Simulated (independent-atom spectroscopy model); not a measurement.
Model calculation of the angle-resolved photoelectron peak ratio of a uniform film on a substrate, with effective attenuation lengths from TPP-2M inelastic mean free paths (nominal band gaps) corrected for elastic scattering by the single-scattering albedo, Dirac-Hartree-Slater cross sections, magic-angle geometry in the dipole approximation. Angles are from the surface normal. Film ZrN (6.48 g/cm³) on SiO₂ (2.2 g/cm³), photon energy 1486.7 eV, peaks Zr 3p3/2 (film) and O 1s (substrate).

Attenuation lengths: 1.72 nm for the film peak in the film, 1.46 nm for the substrate peak in the film and 2.59 nm in the substrate.

Question: The model is R = R∞·[1 − exp(−d/(L_f cos θ))]/exp(−d/(L_s cos θ)), with L_f and L_s the lengths of the film and substrate peaks in the film, and R∞ = 0.9825 the ratio of the two bulk signals. How thick is the film?

| emission angle (°) | film/substrate ratio |
| --- | --- |
| 0 | 0.261 |
| 10 | 0.266 |
| 20 | 0.281 |
| 30 | 0.309 |
| 40 | 0.358 |
| 45 | 0.394 |
| 50 | 0.444 |
| 55 | 0.512 |

Answer: d = 0.39 nm. At normal emission 1 − exp(−d/L_f) = 0.203 and exp(−d/L_s) = 0.765, which gives R ≈ 0.261.
